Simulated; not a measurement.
CeO2:
```
CELL_PARAMETERS angstrom
      0.00000     2.67933     2.67933
      2.67933     0.00000     2.67933
      2.67933     2.67933     0.00000
ATOMIC_POSITIONS crystal
  Ce 0.00000 0.00000 0.00000
  O  0.25000 0.25000 0.25000
  O  0.75000 0.75000 0.75000
```

Relaxed with LDA.

**Question.** Decompose the optical modes at the zone centre into irreducible representations, and say which are infrared and Raman allowed.

**Answer.** Point group m-3m: Γ_opt = T1u + T2g. Infrared: T1u. Raman: T2g.

**Question.** Assign frequencies (DFPT, plane-wave PAW LDA; without the LO–TO term).

**Answer.** T1u 293, T2g 447 cm⁻¹.

Space group Fm-3m (fluorite). The cell was relaxed with LDA under the symmetry of its start; phonons on a q-mesh show no instability. The run is not spin-polarised. The 4f shell is in the valence. No Hubbard U is applied. Scalar-relativistic: spin–orbit coupling is off unless named, which matters more the heavier the elements.

Potentials: the later of the program's two PAW sets.
